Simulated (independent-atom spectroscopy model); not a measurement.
Calculated for a thin film: kinematic factor at the mean atomic weight, Rutherford cross section in the laboratory frame with L'Ecuyer screening, area = atoms × cross section. Energy loss, isotope splitting and nuclear resonances are left out, resolution is ideal, and atoms about as light as the ion give no peak. Conditions: 3 MeV ⁷Li ions, scattering angle 120°.

Question: Which composition gives this spectrum?

| energy (keV) | relative intensity |
| --- | --- |
| 2040 | 3.3 |
| 2696 | 100.0 |

In this model the signal per atom, relative to the largest, is 0.0998 for the peak at 2040, 1.00 for the peak at 2696.

A. Mn₂Au
B. MnAu₄
C. Mn₂Au₃
D. MnAu₃

Answer: D. Assignments: 2040 Mn, 2696 Au. Intensity over signal per atom gives Mn 3.3/0.0998 ≈ 33, Au 100.0/1.00 ≈ 100, in the ratio 1 : 3.
